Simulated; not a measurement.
ScNiN₂:
```
ScNiN2
1.0
    1.64285     0.94850     5.52133
   -1.64285     0.94850     5.52133
    0.00000    -1.89700     5.52133
Sc Ni N
1 1 2
Direct
  0.50000   0.50000   0.50000
  0.00000   0.00000   0.00000
  0.89689   0.89689   0.89689
  0.10311   0.10311   0.10311
```
The run is spin-polarised; directions of the spins, atom by atom: 0 ↑ ↑ ↑.

Relaxed with PBEsol. Special points in fractions of this cell's reciprocal vectors: Γ (0.000, 0.000, 0.000); T (0.500, 0.500, 0.500); H2 (0.814, 0.186, 0.500); H0 (0.500, -0.186, 0.186); L (0.500, 0.000, 0.000); S0 (0.343, -0.343, 0.000); S2 (0.657, 0.000, 0.343); F (0.500, 0.000, 0.500).

**Question.** List the band energies nearest the Fermi level at these points for plane-wave PAW PBEsol.

**Answer.** In eV from the Fermi level; about four levels below and three above (degenerate sets whole), none deeper than 8.9 eV; points with the same levels are listed once.

| k | below | above |
|---|---|---|
| Γ ↑ | -1.22 -1.22 -1.00 -0.42 -0.42 | 3.92 3.92 4.35 |
| T ↑ | -2.77 -2.77 -1.70 -1.70 | 0.90 0.90 3.87 3.87 |
| H2 ↑ | -1.44 -0.82 -0.28 -0.06 | 3.73 4.75 4.99 |
| L ↑ | -2.18 -2.14 -1.28 -0.55 | 0.15 0.16 2.79 |
| S0 ↑ | -1.41 -0.97 -0.14 -0.12 | 3.69 4.84 4.97 |
| F ↑ | -1.35 -1.28 -0.65 -0.27 | 3.70 4.54 4.88 |
| Γ ↓ | -0.99 -0.99 -0.69 -0.29 -0.29 | 0.10 0.10 4.04 4.04 |
| T ↓ | -2.36 -2.36 -0.98 -0.98 | 1.73 1.73 3.99 3.99 |
| H2 ↓ | -2.31 -1.75 -0.84 -0.73 | 0.13 0.47 0.78 |
| L ↓ | -1.91 -1.84 -1.51 -0.52 | 0.33 0.95 1.01 |
| S0 ↓ | -1.62 -0.82 -0.73 -0.01 | 0.62 0.74 3.80 |
| F ↓ | -1.24 -0.90 -0.53 -0.44 | 0.24 0.53 3.90 |

Space group R-3m. The start of the workflow was typed in or built on a structure type; neither database checked (COD, Materials Project) lists it. Its standing as an ambient phase is unchecked. Symmetry was held in the PBEsol relaxation; whether a distortion lowers the energy is not shown. Spin order of the final state: ferromagnetic, the only order run, not a proven ground state. No Hubbard U is applied.

Potentials: the earlier of the program's two PAW sets. The files were generated under PBE; for other functionals the program regenerates the frozen cores, and for LDA and PBEsol the local potential too.
